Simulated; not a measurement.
## La3HfO and its competing phases

These are results of DFT PBE, scalar-relativistic, plane waves, PAW, not measurements. All cells share a 420 eV cutoff and Γ-centred k meshes spaced at most about 0.3 Å⁻¹ (about 0.25 or finer for metals, 2π included). No spin polarisation.

The zero of energy is the elements' standard structures at the same level (O₂ as a molecule); no fitted shifts are applied.

These are static total energies at zero pressure. Spin–orbit coupling, which can matter for Hf, is left out. A magnetic state wasn't ruled out in cells without spin, among them La3HfO Amm2.

The competitors are the elements and 5 reference phases of this chemical system (from databases or known types: HfO2, La2Hf2O7, La2O3, LaO, LaO2), relaxed at the same level; other known phases may be missing.

The candidate was reached from: ZrPbO3 type (Amm2).

```
La Hf O
1.0
     3.42643    0.00000    0.00000
     0.00000    4.67221    4.54452
     0.00000   -4.67221    4.54452
La Hf O
3 1 1
Direct
  0.50000 0.11693 0.76600
  0.50000 0.76600 0.11693
  0.00000 0.59472 0.59472
  0.50000 0.27550 0.27550
  0.00000 0.85384 0.85384
```

Task: Where does it stand against these competitors?

Result: Not stable. Its formation energy is -0.666 eV/atom. The lowest competing mixture at this composition is this:

```tsv
phase	space group	source	share of atoms	ΔE_f (eV/atom)
La	-	element	0.4667	0.000
Hf	-	element	0.2000	-0.0012
La2O3	Ia-3 (No. 206)	COD	0.3333	-3.419
```

The lowest database cell of Hf (-0.0012) lies slightly below the reference, hence the non-zero entry.

The mixture lies at -1.140 eV/atom, and the candidate lies 0.47 eV/atom above it. The candidate matches no cell in the subsets of the Crystallography Open Database and the Materials Project at hand. A phase this far over the hull is unlikely to be made.
